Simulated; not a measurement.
### Question
Each is relaxed and computed with plane-wave PAW PBE. Which is the only metal?
(A) BN, Pm-3n (B on 6c, N on 6d)
(B) BAs, Pm-3n (B on 6c, As on 6d)
(C) AlP, P6_422 (Al on 3c, P on 3d)
(D) BP, P6_222 (B on 3d, P on 3c)

### Answer
D, BP, P6_222 (B on 3d, P on 3c). BP: metal, but only marginally (the k-mesh of the self-consistent run alone would show a gap of 0.04 eV); BN: gap 4.55 eV (indirect); BAs: gap 0.57 eV (indirect); AlP: gap 0.95 eV (indirect). Constructed cells (a structure type filled with these elements, in neither database checked): BP, P6_222 (B on 3d, P on 3c). Typed or built starts, not in the databases checked: BN, Pm-3n (B on 6c, N on 6d); BAs, Pm-3n (B on 6c, As on 6d); AlP, P6_422 (Al on 3c, P on 3d). Not the usual ambient phase: BP, P6_222 (B on 3d, P on 3c); BN, Pm-3n (B on 6c, N on 6d); BAs, Pm-3n (B on 6c, As on 6d); AlP, P6_422 (Al on 3c, P on 3d). All cells were relaxed under the symmetry of their starts (and spin orders); stability against distortions was not tested throughout. Spin–orbit coupling is left out wherever it is not named.

Potentials: the later of the program's two PAW sets.
